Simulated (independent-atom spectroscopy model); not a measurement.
**X-ray reflectivity of TiSi₂ / TiO₂ / Si**

Simulated: specular X-ray reflectivity by Parratt recursion with Névot-Croce roughness and Henke factors; no beam divergence or background; θ is the grazing angle of incidence, not 2θ. Photon energy 8047.8 eV; layers from the top.

| layer | density (g/cm³) | thickness (nm) | roughness of its top (nm) |
| --- | --- | --- | --- |
| TiSi₂ | 3.54 | 11.3 | 0.99 |
| TiO₂ | 4.17 | 51.5 | 0.45 |
| Si | 2.33 | substrate | 0.96 |

```csv
θ (°),log₁₀ R
0.07,-0.01
0.09,-0.02
0.11,-0.02
0.13,-0.02
0.15,-0.03
0.17,-0.04
0.19,-0.04
0.21,-0.05
0.23,-0.07
0.25,-0.09
0.27,-0.15
0.29,-0.44
0.31,-1.02
0.33,-1.37
0.35,-1.83
0.37,-1.47
0.39,-1.73
0.41,-1.80
0.43,-1.61
0.45,-2.16
0.47,-1.89
0.49,-1.93
0.51,-2.54
0.53,-2.23
0.55,-2.31
0.57,-3.07
0.59,-2.67
0.61,-2.71
0.63,-3.67
0.65,-3.02
0.67,-2.98
0.69,-3.79
0.71,-3.17
0.73,-3.02
0.75,-3.55
0.77,-3.38
0.79,-3.10
0.81,-3.41
0.83,-3.74
0.85,-3.35
0.87,-3.46
0.89,-4.10
0.91,-3.84
0.93,-3.72
0.95,-4.32
0.97,-4.64
0.99,-4.15
1.01,-4.57
1.03,-5.23
1.05,-4.35
1.07,-4.52
1.09,-5.17
1.11,-4.41
1.13,-4.32
1.15,-4.77
1.17,-4.70
1.19,-4.39
1.21,-4.58
1.23,-5.08
1.25,-4.79
```

The reflectivity stays below one half from 0.29° on. Away from its ends the grid shows 15 minima deeper than 0.02 in log₁₀ R, and log₁₀ R is -4.8 at 1.25°. Above the critical angle this step would barely resolve the fastest fringes.
